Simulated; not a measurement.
MnBr$_{2}$:
```
MnBr2
1.0
    1.92490     1.11134     6.32319
   -1.92490     1.11134     6.32319
    0.00000    -2.22268     6.32319
Mn Br
1 2
Cartesian
  0.00000   0.00000   0.00000
  0.00000   0.00000  14.15593
  0.00000   0.00000   4.81364
```
The run is spin-polarised; directions of the spins, atom by atom: ↑ 0 0.

Relaxed with r²SCAN+D4. Special points in fractions of this cell's reciprocal vectors: Γ (0.000, 0.000, 0.000); T (0.500, 0.500, 0.500); H2 (0.813, 0.187, 0.500); H0 (0.500, -0.187, 0.187); L (0.500, 0.000, 0.000); S0 (0.344, -0.344, 0.000); S2 (0.656, 0.000, 0.344); F (0.500, 0.000, 0.500).

Task: List the band energies nearest the valence-band maximum at these points for plane-wave PAW r²SCAN+D4.

Result: In eV from the valence-band maximum; about four levels below and three above (degenerate sets whole), none deeper than 8.9 eV; points with the same levels are listed once.

| k | below | above |
|---|---|---|
| Γ ↑ | -1.36 -1.36 -1.22 -0.07 -0.07 | 3.62 5.35 8.27 8.27 |
| T ↑ | -1.45 -1.45 0.00 0.00 | 4.89 5.46 8.51 8.51 |
| H2 ↑ | -2.03 -1.96 -0.57 -0.48 | 5.38 6.96 7.88 |
| L ↑ | -2.35 -2.14 -0.55 -0.27 | 4.97 6.42 8.17 |
| S0 ↑ | -2.00 -1.99 -0.56 -0.49 | 5.40 7.18 7.76 |
| F ↑ | -2.35 -2.17 -0.09 -0.09 | 4.19 5.68 7.43 |
| Γ ↓ | -2.19 -2.19 -1.22 -1.22 -1.09 | 2.98 2.98 3.18 |
| T ↓ | -2.13 -2.13 -1.32 -1.32 | 2.99 2.99 3.11 |
| H2 ↓ | -3.42 -2.90 -2.17 -2.12 | 3.21 3.37 3.48 |
| L ↓ | -2.54 -2.52 -2.25 -2.22 | 2.66 3.51 3.56 |
| S0 ↓ | -3.59 -2.90 -2.19 -2.13 | 3.23 3.42 3.44 |
| F ↓ | -2.38 -2.23 -2.09 -1.92 | 2.51 3.52 3.57 |

Space group R-3m. The first step of the workflow began from a Materials Project structure, measured or hypothetical; the Crystallography Open Database copy checked does not list it. COD files the formula under space group No. 164. Whether it is the stable phase at ambient conditions was not checked. The r²SCAN+D4 relaxation kept the symmetry of its start; whether a distortion lowers the energy is not shown. The levels are those of the ferromagnetic state, which is not the ground state: all three antiferromagnetic orders tried in doubled cells came out slightly lower in energy, and their gaps on the mesh were wider. Other orbital occupations within this spin state were not tried. No Hubbard U is applied. Scalar-relativistic: spin–orbit coupling is off unless named, which matters more the heavier the elements.

Potentials: the later of the program's two PAW sets.
